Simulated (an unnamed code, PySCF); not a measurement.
**HLiO (SMILES [Li][OH]): properties at several levels of theory**

**Molecular properties.** Dipole moment: 4.50 D (CAM-B3LYP/def2-TZVPD, PySCF) [1]. Dipole moment: 4.70 D (HF/def2-TZVPD, PySCF) [2]. Dipole moment: 4.42 D (PBE/def2-TZVPD, PySCF) [1]. Dipole moment: 4.39 D (PBE/def2-TZVPD, PySCF) [2]. Dipole moment: 4.53 D (r2SCAN/def2-TZVPD, PySCF) [2]. Highest occupied level: -7.85 eV (CAM-B3LYP/def2-TZVPD, PySCF) [1]. Highest occupied level: -10.30 eV (HF/def2-TZVPD, PySCF) [2]. Highest occupied level: -10.28 eV (HF/def2-TZVPD, PySCF) [1]. Highest occupied level: -4.79 eV (PBE/def2-TZVPD, PySCF) [2]. Highest occupied level: -4.77 eV (PBE/def2-TZVPD, PySCF) [1]. Highest occupied level: -4.97 eV (r2SCAN/def2-TZVPD, PySCF) [2]. Mean static polarisability: 17.4 bohr³ (CAM-B3LYP/def2-TZVPD, PySCF) [1]. Mean static polarisability: 20.5 bohr³ (PBE/def2-TZVPD, PySCF) [2]. Mean static polarisability: 20.6 bohr³ (PBE/def2-TZVPD, PySCF) [1]. Mean static polarisability: 18.7 bohr³ (r2SCAN/def2-TZVPD, PySCF) [2]. Orbital gap: 7.29 eV (CAM-B3LYP/def2-TZVPD, PySCF) [1]. Orbital gap: 10.38 eV (HF/def2-TZVPD, PySCF) [2]. Orbital gap: 10.35 eV (HF/def2-TZVPD, PySCF) [1]. Orbital gap: 3.39 eV (PBE/def2-TZVPD, PySCF) [2]. Orbital gap: 3.37 eV (PBE/def2-TZVPD, PySCF) [1]. Atomisation energy: 212.1 kcal/mol (CCSD(T)/CBS(def2-TZVPP,def2-QZVPP) + [CCSDT(Q) - CCSD(T)]/def2-QZVPP + [FCI - CCSDT(Q)]/def2-SVP, the unnamed code) [3]. Atomisation energy De: 211.6 kcal/mol (CCSD(T)/CBS(def2-TZVPPD,def2-QZVPPD), the unnamed code) [4].

[1] gas phase, geometry r2SCAN-D4/def2-TZVPD. [2] gas phase, geometry B3LYP-D3(BJ)/def2-TZVPD. [3] electronic, to ground-state atoms. No spin-orbit coupling. [4] geometry B3LYP-D3(BJ)/def2-TZVP (unnamed code). Frozen core, no spin-orbit coupling.

Each value carries the errors of the level beside it; levels differ from row to row.
